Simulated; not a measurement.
**Cd3SnTe: balancing the decomposition**

All numbers below come from an electronic-structure code, DFT PBE, scalar-relativistic, plane waves, PAW. All cells share a 420 eV cutoff and Γ-centred k meshes spaced at most about 0.3 Å⁻¹ (about 0.25 or finer for metals, 2π included). No spin polarisation.

Formation energies are uncorrected and refer to the elements' standard structures at the same level. The references include grey tin.

All energies are static (0 K, no zero-point motion). Spin–orbit coupling, which can matter for Te, is left out. The reference form of Te is held partly by dispersion forces, which this level lacks.

A trial structure of Cd3SnTe (reached from: random cell; relaxed: space group Pm-3m (No. 221), a = 5.497 Å) has a formation energy of 0.243 eV/atom. At its composition the lowest mixture among the elements and 4 reference phases computed alike (others may be missing) consists of these:

```
       phase   source  ΔE_f (eV/atom)
  Cd (solid)  element          -0.003
  Sn (solid)  element           0.000
CdTe (F-43m)      COD          -0.464
```

The lowest database cell of Cd (-0.003) lies slightly below the reference, hence the non-zero entry.

Question: Write the balanced decomposition and find its energy per atom, per formula unit and per mole of formula units.

Answer: Balancing Cd, Sn and Te gives Cd3SnTe → 2 Cd + Sn + CdTe. The left side holds 5 atoms, and the products take 2/5 (Cd), 1/5 (Sn) and 2/5 (CdTe) of them. The mixture therefore lies at 2/5 × (-0.003) + 1/5 × (0.000) + 2/5 × (-0.464) = -0.187 eV/atom. The reaction energy is -0.187 − (0.243) = -0.430 eV/atom. Times 5 atoms that is -2.150 eV per Cd3SnTe, and times 96.485 it is -207 kJ per mole of Cd3SnTe. Decomposition is downhill, so the trial structure is unstable against this mixture.
